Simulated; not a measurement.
**Collinear states of ScBr2**

Method: DFT r2SCAN, scalar-relativistic, plane waves, PAW.

```cif
data_structure
_symmetry_space_group_name_H-M 'P 1'
_symmetry_Int_Tables_number 1
_cell_length_a 6.7204
_cell_length_b 6.7204
_cell_length_c 3.7555
_cell_angle_alpha 90.000
_cell_angle_beta 90.000
_cell_angle_gamma 90.000
_cell_volume 169.61
loop_
_atom_site_label
_atom_site_type_symbol
_atom_site_fract_x
_atom_site_fract_y
_atom_site_fract_z
_atom_site_occupancy
Sc1 Sc 0.00000 0.00000 0.00000 1
Sc2 Sc 0.50000 0.50000 0.50000 1
Br1 Br 0.29048 0.29048 0.00000 1
Br2 Br 0.70952 0.70952 0.00000 1
Br3 Br 0.79048 0.20952 0.50000 1
Br4 Br 0.20952 0.79048 0.50000 1
```

```json
{
 "plane-wave cutoff": "500 eV",
 "Γ-centred k-mesh": "6×6×10",
 "occupation rule": "Gaussian smearing, 0.1 eV",
 "list of starting moments (μB, in atom order)": "1 1 0 0 0 0",
 "check for lower electronic states after the SCF": "off"
}
```

All runs keep this geometry, which stands near equilibrium for the lowest state (largest force there 0.002 eV/Å, pressure -0.2 GPa; forces reach 0.09 eV/Å in another state) and needn't be a stable compound; relaxing each order can shift differences of a few meV. r2SCAN tends to overstate moments in metals, so a weak moment here may be absent in the real material. Site moments are spin moments in atom-centred spheres that scale with the neighbour distance. The states are those that the runs reached from these starts; a lower one can exist. No antiferromagnetic start is among these.

Starts tried: no spin; ferromagnetic. Which state comes out lowest, and what are the moments?

The lowest state is ferromagnetic, reached from the start “ferromagnetic”, with site moments (μB) Sc +0.66 (×2).

```tsv
start	ends	energy above lowest (meV/atom)	site moments (μB)	gap on mesh (eV)	P (GPa)
no spin	non-magnetic	27.7	none over 0.05	metal	-1.0
ferromagnetic	ferromagnetic	0.00	Sc +0.66 (×2)	metal	-0.2
```

Cost: 2 runs of about 4.3 core-minutes in all, on Arm Neoverse V1 (shared hosts).